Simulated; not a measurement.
**RuC, first-principles data**

RuC:
```
RuC
1.0
    2.89466     0.00000     0.00000
   -1.44733     2.50685     0.00000
    0.00000     0.00000     2.65555
Ru C
1 1
Cartesian
  0.00000   0.00000   0.00000
  1.44733   0.83562   1.32778
```

Space group P-6m2 (No. 187); conventional cell a = b = 2.895 Å, c = 2.656 Å, α = β = 90.00°, γ = 120.00°.

Method: plane-wave PAW PBEsol. Structure relaxed to zero pressure with the same functional. Other levels are named where they apply.

Cell and energy:

```yaml
volume_per_atom: 9.63 Å³
density: 9.74 g/cm³
Formation energy from the elements (no fitted shifts): 0.55 eV/atom
```

Electronic structure:

```yaml
electronic_character: metallic (no gap)
Density of states at the Fermi level: 0.59 states/eV per atom (mean over ±0.08 eV)
Gap with spin–orbit coupling: none (metallic)
```

Mechanics:

```yaml
Bulk modulus (Birch–Murnaghan fit): 368 GPa
Pressure derivative B′: 4.6
Elastic constants (relaxed ions, GPa): C11 = 464, C12 = 349, C13 = 238, C33 = 823, C44 = 111
mechanical_stability: stable (all eigenvalues of C positive)
hill_bulk_and_shear_moduli: 373 and 103 GPa
Young's modulus: 282 GPa
Poisson's ratio: 0.37
debye_temperature_from_the_elastic_constants: 512 K
```

Phonons:

```yaml
highest_zone_centre_frequency: 575 cm⁻¹
zone_centre_stability: no imaginary mode at Γ
```

A made-up cell: these elements were put on the sites of a structure type; neither database checked (COD, Materials Project) lists it. Whether it is the stable phase at ambient conditions was not checked. The cell was relaxed with PBEsol under the symmetry of its start. No spin polarisation was allowed. As this level gives no gap, shear constants depend on the k-mesh and smearing (Fermi–Dirac, 0.1 eV here). As this level gives no gap, phonon frequencies hold no LO–TO term and depend on the k-mesh and smearing (Fermi–Dirac, 0.1 eV here). On the denser mesh and wider smearing of the elastic run this cell carries a stress of 0.8 GPa. The references are the lowest solids computed at this level, not always the standard phases. Spin–orbit coupling is left out wherever it is not named.

Potentials: the earlier of the program's two PAW sets. The files were generated under PBE; for other functionals the program regenerates the frozen cores, and for LDA and PBEsol the local potential too.
